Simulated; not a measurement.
ZnS in space group R3m (No. 160; Pearson symbol hR10), plane-wave PAW PBE, all energies at zero smearing, with the estimated change up to a 700 eV cutoff added, with one set of potentials and settings (totals compare only within such a set). Cell of 10 atoms (5 Zn, 5 S): -21113.665 eV.

```csv
element,reference phase,E (eV/atom)
Zn,"C2/m, 3 atoms in the cell",-3319.0295
S,"Fddd, 32 atoms in the cell",-902.0599
```

Formation energy per atom, worked out: (-21113.665 − 5×(-3319.0295) − 5×(-902.0599))/10 = -0.822 eV/atom (-79 kJ per mol of atoms), at 0 K, without zero-point energy or fitted corrections.

The first step of the workflow began from a Materials Project structure, measured or hypothetical; the Crystallography Open Database files this formula in space group No. 160, but the cells were not matched. It is not the phase usual at ambient conditions (space group No. 186, 216). The PBE relaxation kept the symmetry of its start; whether a distortion lowers the energy is not shown. The references are the lowest solids computed at this level, not always the standard phases.

Potentials: the later of the program's two PAW sets.
